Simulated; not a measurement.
NbAlB:
```xyz
6
Lattice="1.6523 -7.3061 0.0000 1.6523 7.3061 0.0000 0.0000 0.0000 3.1047" Properties=species:S:1:pos:R:3 pbc="T T T"
Al     1.6523    -2.9212     0.7762
Al     1.6523     2.9212     2.3285
B      1.6523     0.4492     2.3285
B      1.6523    -0.4492     0.7762
Nb     1.6523     6.0200     2.3285
Nb     1.6523    -6.0200     0.7762
```

Relaxed with PBEsol.

Task: Which orbitals make up the states near the Fermi level in PBEsol (plane waves, PAW)?

Result: Within 0.5 eV of the Fermi level: Nb 4d 70 %, Al 3p 16 %, B 2p 6 %. Projections are on Löwdin-orthogonalised atomic valence shells; empty p or d shells of many metals are not among them.

Task: Tabulate the density of states.

Result: States/eV per cell of 6 atoms, in 0.25 eV bins, energy from the Fermi level.

| E (eV) | total | Nb 4d | B 2p | Al 3p |
|---|---|---|---|---|
| -7.85 | 1.11 | 0.23 | 0.23 | 0.23 |
| -7.60 | 1.14 | 0.25 | 0.23 | 0.25 |
| -7.35 | 1.13 | 0.27 | 0.21 | 0.25 |
| -7.10 | 0.95 | 0.22 | 0.20 | 0.20 |
| -6.85 | 1.33 | 0.27 | 0.29 | 0.30 |
| -6.60 | 1.29 | 0.30 | 0.32 | 0.26 |
| -6.35 | 1.50 | 0.36 | 0.33 | 0.33 |
| -6.10 | 1.76 | 0.44 | 0.41 | 0.37 |
| -5.85 | 1.40 | 0.36 | 0.36 | 0.28 |
| -5.60 | 1.45 | 0.36 | 0.41 | 0.27 |
| -5.35 | 1.90 | 0.53 | 0.60 | 0.29 |
| -5.10 | 2.37 | 0.70 | 0.89 | 0.28 |
| -4.85 | 2.08 | 0.57 | 0.89 | 0.22 |
| -4.60 | 1.79 | 0.45 | 0.79 | 0.22 |
| -4.35 | 3.09 | 0.97 | 1.13 | 0.52 |
| -4.10 | 2.95 | 1.03 | 1.08 | 0.53 |
| -3.85 | 3.32 | 1.11 | 1.35 | 0.58 |
| -3.60 | 2.66 | 0.96 | 0.95 | 0.53 |
| -3.35 | 3.51 | 1.36 | 1.23 | 0.66 |
| -3.10 | 2.85 | 1.17 | 0.80 | 0.69 |
| -2.85 | 4.28 | 1.92 | 1.20 | 0.92 |
| -2.60 | 2.93 | 1.48 | 0.62 | 0.69 |
| -2.35 | 2.89 | 1.77 | 0.36 | 0.60 |
| -2.10 | 3.07 | 1.95 | 0.33 | 0.60 |
| -1.85 | 2.02 | 1.30 | 0.25 | 0.33 |
| -1.60 | 2.61 | 1.58 | 0.33 | 0.47 |
| -1.35 | 3.03 | 1.68 | 0.34 | 0.66 |
| -1.10 | 3.62 | 1.94 | 0.33 | 0.89 |
| -0.85 | 3.02 | 1.62 | 0.30 | 0.75 |
| -0.60 | 2.70 | 1.42 | 0.27 | 0.66 |
| -0.35 | 3.68 | 2.30 | 0.26 | 0.73 |
| -0.10 | 2.86 | 2.04 | 0.16 | 0.46 |
| 0.15 | 2.20 | 1.68 | 0.13 | 0.28 |
| 0.40 | 1.99 | 1.59 | 0.11 | 0.22 |
| 0.65 | 1.31 | 0.97 | 0.10 | 0.18 |
| 0.90 | 1.36 | 0.96 | 0.13 | 0.17 |
| 1.15 | 0.97 | 0.66 | 0.10 | 0.14 |
| 1.40 | 1.69 | 1.19 | 0.17 | 0.21 |
| 1.65 | 1.69 | 1.16 | 0.17 | 0.21 |
| 1.90 | 2.22 | 1.40 | 0.24 | 0.32 |
| 2.15 | 2.88 | 1.80 | 0.31 | 0.39 |
| 2.40 | 3.27 | 2.13 | 0.31 | 0.36 |
| 2.65 | 3.61 | 2.29 | 0.30 | 0.37 |
| 2.90 | 3.49 | 2.00 | 0.43 | 0.41 |
| 3.15 | 4.31 | 2.43 | 0.51 | 0.56 |
| 3.40 | 3.39 | 1.89 | 0.37 | 0.43 |
| 3.65 | 4.72 | 2.59 | 0.53 | 0.59 |
| 3.90 | 3.86 | 1.91 | 0.49 | 0.48 |
| 4.15 | 4.45 | 2.08 | 0.66 | 0.60 |
| 4.40 | 3.82 | 1.55 | 0.58 | 0.64 |
| 4.65 | 3.15 | 1.15 | 0.49 | 0.56 |
| 4.90 | 2.67 | 0.92 | 0.38 | 0.46 |

Space group Cmcm. The start of the workflow was typed in or built on a structure type; neither database checked (COD, Materials Project) lists it. Its standing as an ambient phase is unchecked. The PBEsol relaxation kept the symmetry of its start; its stability against distortions is not shown here. The run is not spin-polarised. Scalar-relativistic: spin–orbit coupling is off unless named, which matters more the heavier the elements.

Potentials: the earlier of the program's two PAW sets. The files were generated under PBE; for other functionals the program regenerates the frozen cores, and for LDA and PBEsol the local potential too.
